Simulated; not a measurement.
A starting guess for BeSnN$_{2}$:

```yaml
crystal:
  lattice:
    - [1.47593, 0.85213, 4.88709]
    - [-1.47593, 0.85213, 4.88709]
    - [0.00000, -1.70426, 4.88709]
  atoms:
    - { symbol: Be, position: [0.00000, 0.00000, 0.00000] }
    - { symbol: Sn, position: [0.50000, 0.50000, 0.50000] }
    - { symbol: N, position: [0.75853, 0.75853, 0.75853] }
    - { symbol: N, position: [0.24147, 0.24147, 0.24147] }
```

Problem. What pressure and largest force component does the unnamed program at the r²SCAN+D4 level (PAW) find here?

Solution. 36.0 GPa and 5.53 eV/Å.

Problem. Cell and atoms are relaxed under the start's symmetry. What changes?

Solution. The volume grows by 3.7 % and the energy changes by -325 meV/atom; space group R-3m. Structure at the end of this relaxation, on a 9×9×9 k-mesh:
```yaml
crystal:
  lattice:
    - [1.51829, 0.87659, 4.79077]
    - [-1.51829, 0.87659, 4.79077]
    - [0.00000, -1.75317, 4.79077]
  atoms:
    - { symbol: Be, position: [0.00000, 0.00000, 0.00000] }
    - { symbol: Sn, position: [0.50000, 0.50000, 0.50000] }
    - { symbol: N, position: [0.74412, 0.74412, 0.74412] }
    - { symbol: N, position: [0.25588, 0.25588, 0.25588] }
```

The start of the workflow was typed in or built on a structure type; neither database checked (COD, Materials Project) lists it. Its standing as an ambient phase is unchecked. The cell was relaxed with r²SCAN+D4 under the symmetry of its start; whether a distortion lowers the energy is not shown. Scalar-relativistic: spin–orbit coupling is off unless named, which matters more the heavier the elements.

Potentials: the later of the program's two PAW sets.
